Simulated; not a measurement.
The slice is one period of a {100} plane through atoms; its size isn't given.

The numbers are results of r2SCAN (plane waves to 500 eV, PAW, scalar-relativistic), not measurements. These are valence fields of a PAW run, semicore shells included where kept as valence: close to a nucleus they are smooth pseudo fields.

```
|@@%%#*+=-:..     ..:-=+*#%%@|
|%%%##*+=-:..     ..:-=+*##%%|
|%%##*+=--:..     ..:--=+*##%|
|###*++=-::..     ..::-=++*##|
|***++=--:...........:--=++**|
|+++==--::....:::....::--==++|
|===---::::::-----::::::---==|
|----::::::--=====--::::::---|
|:::::..::-=+*****+=-::..::::|
|.......:-=+*##%##*+=-:......|
|.......:-+*#%%@%%#*+-:......|
|     ..-=*#%@@@@@%#*=-..    |
|     .:-=*#%@@@@@%#*=-:.    |
|     .:-=*%@@@@@@@%*=-:.    |
|     .:-=*#%@@@@@%#*=-:.    |
|     ..-=*#%@@@@@%#*=-..    |
|.......:-+*#%%@%%#*+-:......|
|.......:-=+*##%##*+=-:......|
|:::::..::-=+*****+=-::..::::|
|----::::::--=====--::::::---|
|===---::::::-----::::::---==|
|+++==--::....:::....::--==++|
|***++=--:...........:--=++**|
|###*++=-::..     ..::-=++*##|
|%%##*+=--:..     ..:--=+*##%|
|%%%##*+=-:..     ..:-=+*##%%|
|@@%%#*+=-:..     ..:-=+*#%%@|
|@@%%#*+=-:..     ..:-=+*#%%@|
```
Scale: ten equal steps from -1.44 (start of ' ') to 1.32 (end of '@'), in the order ' .:-=+*#%@'. Values: log₁₀ of the valence density in e/Å³. The map has 28 points along u (one character each, u = 0 at the left) and 28 along v (v = 0 in the bottom row). The scale is logarithmic, as a density can span decades between atoms and voids.

```
|xxxxx@@@#*-.     .-*#@@@xxxx|
|xxxx@@@%#+-.     .-+#%@@@xxx|
|xxxx@@@%*=.       .=*%@@@xxx|
|xx@@@@%#=:         :=#%@@@@x|
|@@@@@%#+:           :+#%@@@@|
|@@@@%#+:      .      :+#%@@@|
|@@%%#+:    .:---:.    :+#%%@|
|%##*=:    .=+***+=.    :=*##|
|**+=:    :=*#####*=:    :=+*|
|=--.    .=*##xxx##*=.    .--|
|...    .=*#xxxxxxx#*=.    ..|
|       :+##xxxxxxx##+:      |
|       -*#xxxxxxxxx#*-      |
|      .-*#xxxxxxxxx#*-.     |
|       -*#xxxxxxxxx#*-      |
|       :+##xxxxxxx##+:      |
|...    .=*#xxxxxxx#*=.    ..|
|=--.    .=*##xxx##*=.    .--|
|**+=:    :=*#####*=:    :=+*|
|%##*=:    .=+***+=.    :=*##|
|@@%%#+:    .:---:.    :+#%%@|
|@@@@%#+:      .      :+#%@@@|
|@@@@@%#+:           :+#%@@@@|
|xx@@@@%#=:         :=#%@@@@x|
|xxxx@@@%*=.       .=*%@@@xxx|
|xxxx@@@%#+-.     .-+#%@@@xxx|
|xxxxx@@@#*-.     .-*#@@@xxxx|
|xxxxx@@@%*=.     .=*%@@@xxxx|
```
Scale: ten equal steps from 0.01 (start of ' ') to 0.82 (end of '@'), in the order ' .:-=+*#%@'. Values: electron localisation function (ELF). The map has 28 points along u (one character each, u = 0 at the left) and 28 along v (v = 0 in the bottom row). Points within 0.5 Å of a nucleus are blanked (x), as the pseudised field means little there.

### Question
Which relaxed crystal do these maps come from?
A. NaF (rock salt)
B. MgS (rock salt)
C. TaN (rock salt)
D. hypothetical FeGe (rock salt)

### Answer
A, NaF (rock salt). Atoms on the slice: F at (0.00, 0.00); Na at (0.50, 0.50)

All were relaxed with their symmetry unable to fall. FeGe was placed on the rocksalt prototype; in this space group it isn't among the measured cells at hand, so it is a hypothetical phase, unless it forms under other conditions; the measured ambient cells at hand have space group No. 198. Relaxed FeGe ends ferromagnetic. Spin-orbit coupling is left out. TaN is run without spin polarisation. This is a high-temperature form of TaN. The magnetic order is the one the run started from; other orders were not tried. (This holds for the magnetic or f-shell members.)
